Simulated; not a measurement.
According to the unnamed program at the r²SCAN level (PAW), Na in the hcp (Mg type) structure (P6_3/mmc) relaxes to a = 3.779 Å, c = 6.108 Å. Na has 12 nearest neighbours from 3.75 Å (anticuboctahedral).

Electronic character: metallic (no gap).

The bulk modulus is 7.6 GPa. The relaxed-ion elastic constants in GPa are C11 = 11.3, C12 = 7.7, C13 = 3.7, C33 = 15.9, C44 = 2.7. The elastic constants imply a Debye temperature near 165 K. The highest mode at Γ lies at 137 cm^-1.

The workflow started from a Materials Project entry (that database holds measured and hypothetical structures alike); the Crystallography Open Database files this formula in space group No. 194, but the cells were not matched. It is not the phase usual at ambient conditions (space group No. 229). The cell keeps a stress of up to 0.2 GPa. Symmetry was held in the r²SCAN relaxation; its stability against distortions is not shown here. As this level gives no gap, shear constants depend on the k-mesh and smearing (Fermi–Dirac, 0.1 eV here). As this level gives no gap, phonon frequencies hold no LO–TO term and depend on the k-mesh and smearing (Fermi–Dirac, 0.1 eV here). Axis ratios of metals converge slowly with the k-mesh, so a and c are less sure than the volume.

Potentials: the earlier of the program's two PAW sets. The files were generated under PBE; for other functionals the program regenerates the frozen cores, and for LDA and PBEsol the local potential too.
